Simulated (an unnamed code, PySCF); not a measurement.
A molecule has these computed properties:

- orbital gap (ωB97X/def2-TZVPD, PySCF; gas phase, geometry B3LYP-D3(BJ)/def2-TZVP): 10.90 eV
- mean static polarisability (PBE/def2-TZVPD, PySCF; gas phase, geometry B3LYP-D3(BJ)/def2-TZVP): 64.6 bohr³
- highest occupied level (M06-2X/def2-TZVPD, PySCF; gas phase, geometry B3LYP-D3(BJ)/def2-TZVP): -10.28 eV
- mean static polarisability (M06-2X/def2-TZVPD, PySCF; gas phase, geometry B3LYP-D3(BJ)/def2-TZVP): 60.9 bohr³
- dipole moment (ωB97X/def2-TZVPD, PySCF; gas phase, geometry B3LYP-D3(BJ)/def2-TZVP): 0.00 D
- dipole moment (M06-2X/def2-TZVPD, PySCF; gas phase, geometry B3LYP-D3(BJ)/def2-TZVP): 0.00 D
- mean static polarisability (ωB97X/def2-TZVPD, PySCF; gas phase, geometry B3LYP-D3(BJ)/def2-TZVP): 60.5 bohr³
- orbital gap (M06-2X/def2-TZVPD, PySCF; gas phase, geometry B3LYP-D3(BJ)/def2-TZVP): 8.67 eV
- atomisation energy (CCSD(T)/CBS(def2-TZVPP,def2-QZVPP) + [CCSDT(Q) - CCSD(T)]/def2-SVP, the unnamed code; electronic, to ground-state atoms. No spin-orbit coupling): 108.4 kcal/mol

**Question.** To which candidate do these values belong?
A) HgI2 (SMILES [I][Hg][I])
B) Cl2Hg (SMILES [Cl][Hg][Cl])
C) Br2Hg (SMILES [Br][Hg][Br])
D) ClHg (SMILES [Cl][Hg], multiplicity 2)

**Answer.** B, Cl2Hg (SMILES [Cl][Hg][Cl]). The others differ: Br2Hg (SMILES [Br][Hg][Br]) has mean static polarisability 85.1 bohr³ (PBE/def2-TZVPD, PySCF; gas phase, geometry B3LYP-D3(BJ)/def2-SVP) and atomisation energy 95.0 kcal/mol (CCSD(T)/CBS(def2-TZVPP,def2-QZVPP) + [CCSDT(Q) - CCSD(T)]/def2-SVP, the unnamed code); ClHg (SMILES [Cl][Hg], multiplicity 2) has dipole moment 3.52 D (M06-2X/def2-TZVPD, PySCF; gas phase, geometry B3LYP-D3(BJ)/def2-TZVPD) and mean static polarisability 53.3 bohr³ (PBE/def2-TZVPD, PySCF; gas phase, geometry B3LYP-D3(BJ)/def2-TZVPD); HgI2 (SMILES [I][Hg][I]) has mean static polarisability 121 bohr³ (PBE/def2-TZVPD, PySCF; gas phase, geometry PBE-D3(BJ)/def2-SVP) and mean static polarisability 112 bohr³ (M06-2X/def2-TZVPD, PySCF; gas phase, geometry PBE0-D3(BJ)/def2-SVP).
